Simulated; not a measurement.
HSi₄:
```
CELL_PARAMETERS angstrom
      3.87173     0.00000     0.00000
     -1.93586     3.35301     0.00000
      0.00000     0.00000    53.00000
ATOMIC_POSITIONS crystal
  Si 0.33333 0.66667 0.40381
  Si 0.66667 0.33333 0.41815
  Si 0.66667 0.33333 0.46279
  Si 0.00000 0.00000 0.47767
  Si 0.00000 0.00000 0.52233
  Si 0.33333 0.66667 0.53721
  Si 0.33333 0.66667 0.58185
  Si 0.66667 0.33333 0.59619
  H  0.33333 0.66667 0.37542
  H  0.66667 0.33333 0.62458
```
The layer is periodic in x and y and isolated along z.

Relaxed with PBE. 

Task: HSE06 on this cell (PAW) gives a gap of 1.60 eV. What does PBE give?

Result: 1.00 eV.

Cost on shared cores: the PBE run (SCF on a 12×12×1 mesh, then bands and DOS) about 3 core-minutes (a rough figure), the HSE06 run (SCF on 6×6×1, then a few points) very roughly 14 core-minutes; the tasks are unlike.

Space group P-3m1 (diamond (111) sheet of 4 bilayers). The layer was typed in or built on a layer type; whether it exists free-standing was not checked. The PBE relaxation kept the symmetry of its start; its stability against distortions is not shown here.

Potentials: the later of the program's two PAW sets.

The program is a plane-wave DFT code.
